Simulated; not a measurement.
BeSe (zinc blende, F-43m), the unnamed program at the r²SCAN level (PAW), all energies at zero smearing, with the estimated change up to a 700 eV cutoff added, with one set of potentials and settings (totals compare only within such a set). Cell of 2 atoms (1 Be, 1 Se): -5573.341 eV.

```
element                reference phase  E (eV/atom)
-------  -----------------------------  -----------
Be       P6_3/mmc, 2 atoms in the cell     -93.3347
Se         P3_121, 3 atoms in the cell   -5478.1269
```

Formation energy per atom, worked out: (-5573.341 − 1×(-93.3347) − 1×(-5478.1269))/2 = -0.940 eV/atom (-91 kJ per mol of atoms), at 0 K, without zero-point energy or fitted corrections.

Symmetry was held in the r²SCAN relaxation. The volume moved by 27 % from the start of the relaxation. The references are the lowest solids computed at this level, not always the standard phases.

Potentials: the later of the program's two PAW sets.
